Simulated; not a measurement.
AcTe in the antiNiAs structure

The computed numbers are results of LDA, scalar-relativistic (no spin polarisation) in a plane-wave PAW code at 600 eV, Γ-centred 8×8×4 mesh, 0.05 eV Gaussian smearing; PAW files: the program's generated set soft_2.

```yaml
crystal:
  lattice:
    - [4.49418, 0.00000, 0.00000]
    - [-2.24709, 3.89208, 0.00000]
    - [0.00000, 0.00000, 8.07408]
  atoms:
    - { symbol: Ac, position: [0.33333, 0.66667, 0.25000] }
    - { symbol: Ac, position: [0.66667, 0.33333, 0.75000] }
    - { symbol: Te, position: [0.00000, 0.00000, 0.00000] }
    - { symbol: Te, position: [0.00000, 0.00000, 0.50000] }
```

The start was a prototype's sites filled with these elements, not a measured cell.

The cell above was scaled in volume, and shape and atoms were relaxed at each volume within its symmetry. Energies are counted from the cell above.

The cell is relaxed to zero pressure at this level.

```
V (Å³/atom)  ΔE (meV/atom)  P from the stress (GPa)
     33.895          10.74                     2.58
     34.601           2.52                     1.23
     35.307           0.00                     0.00
     36.013           2.51                    -1.11
     36.720           9.55                    -2.10
```

**Question.** Do the energies and the pressures agree? Compare −ΔE/ΔV between neighbouring points (1 meV/Å³ = 0.1602 GPa) with the mean of their pressures.

**Answer.** 
```json
{"interval (Å³/atom)": "33.90 to 34.60", "−ΔE/ΔV (GPa)": "1.9", "mean P (GPa)": "1.9"}
{"interval (Å³/atom)": "34.60 to 35.31", "−ΔE/ΔV (GPa)": "0.6", "mean P (GPa)": "0.6"}
{"interval (Å³/atom)": "35.31 to 36.01", "−ΔE/ΔV (GPa)": "-0.6", "mean P (GPa)": "-0.6"}
{"interval (Å³/atom)": "36.01 to 36.72", "−ΔE/ΔV (GPa)": "-1.6", "mean P (GPa)": "-1.6"}
```
They differ by 0.04 GPa at most.

**Question.** What do the two routes give for V0, B0 and B0′?

**Answer.** A third-order Birch–Murnaghan fit of the energies: V0 = 35.30 Å³/atom, B0 = 57 GPa, B0′ = 4.7. A polynomial of P in ln V, with B = −dP/d ln V at P = 0: V0 = 35.31 Å³/atom, B0 = 58 GPa, B0′ = 4.2. B0′ isn't converged to its last digit.

B0·V0 = 57.4 GPa × 35.30 Å³ = 12.65 eV/atom sets the scale: near the minimum ΔE ≈ ½ B0 V0 x², with x = V/V0 − 1, and a pressure of 0.6 GPa squeezes the volume by about 1 %. At the ends of the curve: x = −4.0 % predicts 9.9 meV/atom and the run gives 10.7; x = +4.0 % predicts 10.3 meV/atom and the run gives 9.6. The curve is steeper than the parabola on the compressed side and flatter on the expanded side: the bulk modulus rises with pressure.

Spin–orbit coupling, which matters for such heavy elements, is left out. The run is a metal.

Wall-clock times with 4 atoms in the input, where recorded: LDA fixed-volume relaxation (4 runs), 23 to 31 s each; LDA single point, 44 s. They ran on 4 threads (processor not recorded). Each time covers all that its run computed. The program was a development build.
